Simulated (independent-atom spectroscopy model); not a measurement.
**Microprobe k-ratios of HfO₂**

Material: HfO₂, density 9.68 g/cm³ (nominal value). Simulated microprobe data: single-scattering Monte Carlo (8000 tracks, Dirac elastic cross sections, Joy-Luo stopping), k-ratios against notional pure-element standards, absorption on the way out, no fluorescence or Coster-Kronig feeding. H to Be give no line. Absorption of lines under 1 keV comes from tables that are poor there, so their k-ratios are uncertain by tens of per cent; lines near an edge of the matrix are ill-defined too.

Beam 15 keV at normal incidence, take-off angle 40°.

```tsv
line	mass share (%)	k-ratio	k / mass fraction	escaping fraction	mean depth (nm)
Hf Lα	84.8	0.767	0.90	0.98	110
O Kα	15.2	0.0790	0.52	0.25	200
```

Run: 0.41 s of CPU time on 1 thread of Intel(R) Xeon(R) Processor @ 2.60GHz (shared host), peak memory 0.87 GiB. The time includes the standards where they had not yet been cached.
